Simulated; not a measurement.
In DFT-PBE with PAW potentials, PbI$_{2}$ in the hexagonal phase (P6_3mc; Pb on 2b, I on 2b, I on 2a) relaxes to a = 4.674 Å, c = 15.716 Å. Pb has 6 nearest neighbours from 3.28 Å (octahedral); I on 2b has 3 nearest neighbours from 3.28 Å (trigonal pyramidal); I on 2a has 3 nearest neighbours from 3.28 Å (trigonal pyramidal). Its formation energy from the elements is -0.67 eV/atom, with no fitted shifts.

The Kohn–Sham gap is 2.45 eV (indirect). The valence maximum lies on the K–Γ line, 74 % of the way from K and the conduction minimum at Γ. Electrons at the band edge weigh 0.27, 0.27, 2.1 mₑ (principal values). The hole mass is 1.1, 5.1, 5.9 mₑ (principal values).

The workflow started from an entry of the Crystallography Open Database (COD), which files this formula under 4 space groups. It is not the phase usual at ambient conditions (space group No. 164). Symmetry was held in the PBE relaxation; its stability against distortions is not shown here. The volume lies over 15 % above that of the usual cell of this phase: another minimum, or an error of the functional. A crystal of weakly bound layers computed without a dispersion correction: the cell and the soft elastic constants depend strongly on that. The references are the lowest solids computed at this level, not always the standard phases. Scalar-relativistic: spin–orbit coupling is off unless named, which matters more the heavier the elements.

Potentials: the later of the program's two PAW sets.
